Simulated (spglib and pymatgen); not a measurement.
Space group Cmcm (No. 63); a = 3.749 Å, b = 11.891 Å, c = 5.708 Å, α = β = γ = 90.00°

| atom | site | symmetry | x | y | z |
|---|---|---|---|---|---|
| Sn | 4c | m2m | 0.0000 | 0.1528 | 0.2500 |
| S | 4c | m2m | 0.0000 | 0.1979 | 0.7500 |

Q: Generate every atomic position in the conventional cell.

A: 8 atoms, in fractional coordinates:

| atom | x | y | z |
|---|---|---|---|
| Sn | 0.0000 | 0.1528 | 0.2500 |
| Sn | 0.0000 | 0.8472 | 0.7500 |
| Sn | 0.5000 | 0.3472 | 0.7500 |
| Sn | 0.5000 | 0.6528 | 0.2500 |
| S | 0.0000 | 0.1979 | 0.7500 |
| S | 0.0000 | 0.8021 | 0.2500 |
| S | 0.5000 | 0.3021 | 0.2500 |
| S | 0.5000 | 0.6979 | 0.7500 |

Coordinates from mp-1379 of the Materials Project (computed, not measured). Analysis: spglib and pymatgen, 0.01 Å.
